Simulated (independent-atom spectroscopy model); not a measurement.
Model calculation of the angle-resolved photoelectron peak ratio of a uniform film on a substrate, with effective attenuation lengths from TPP-2M inelastic mean free paths (nominal band gaps) corrected for elastic scattering by the single-scattering albedo, Dirac-Hartree-Slater cross sections, magic-angle geometry in the dipole approximation. Angles are from the surface normal. Film TiSi₂ (3.94 g/cm³) on Al₂O₃ (3.95 g/cm³), photon energy 1486.7 eV, peaks Ti 2p3/2 (film) and O 1s (substrate).

Attenuation lengths: 1.86 nm for the film peak in the film, 1.74 nm for the substrate peak in the film and 2.06 nm in the substrate.

Q: The model is R = R∞·[1 − exp(−d/(L_f cos θ))]/exp(−d/(L_s cos θ)), with L_f and L_s the lengths of the film and substrate peaks in the film, and R∞ = 0.5146 the ratio of the two bulk signals. How thick is the film?

```tsv
emission angle (°)	film/substrate ratio
0	0.189
10	0.192
20	0.203
30	0.224
40	0.261
45	0.288
50	0.325
55	0.378
```

A: d = 0.57 nm. At normal emission 1 − exp(−d/L_f) = 0.264 and exp(−d/L_s) = 0.720, which gives R ≈ 0.189.
